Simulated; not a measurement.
Method: PBE, scalar-relativistic; collinear spin; PAW, 420 eV, 12×12×8 k-mesh, Gaussian smearing of 0.05 eV; PAW files: the program's generated set soft_2.

A compound XIn has these computed properties.

| Item | Value |
| --- | --- |
| Space group | Cmcm (No. 63) |
| Conventional cell | a = 3.182 Å, b = 12.948 Å, c = 4.911 Å, α = 90.00°, β = 90.00°, γ = 90.00° |
| Volume | 25.29 Å³/atom |
| Band gap | zero (metallic) |
| Density of states at the Fermi level | 2.2 states/(eV·atom) |
| Magnetic state | non-magnetic (the starting moments died out) |
| Site spin moments | none |
| Bader charges | X 0.39; In -0.39 e |
| f electrons (orthogonalised atomic orbitals) | X 1.72 |
| Formation energy from the elements (0 K, uncorrected) | 0.03 eV/atom (unstable against the elements) |

Sites: X on 4c, In on 4c.

Which element is X?
A. Fr
B. Ra
C. Pa
D. At

C. X is Pa, so the compound is PaIn.

The cell came from substitution into a structure type; no database entry of this phase was matched, which doesn't show that none exists.

Scalar-relativistic only: spin–orbit splittings of the heavy atoms' levels are missing. The run wasn't fully tested for a lower electronic state. The starting moments died out; a magnetic state reached from other starts isn't excluded.

Run time: the run behind this (4 atoms in its input, 2 SCF iterations) took 1.9 min of wall time on 2 threads (processor not recorded). The program was a development build.
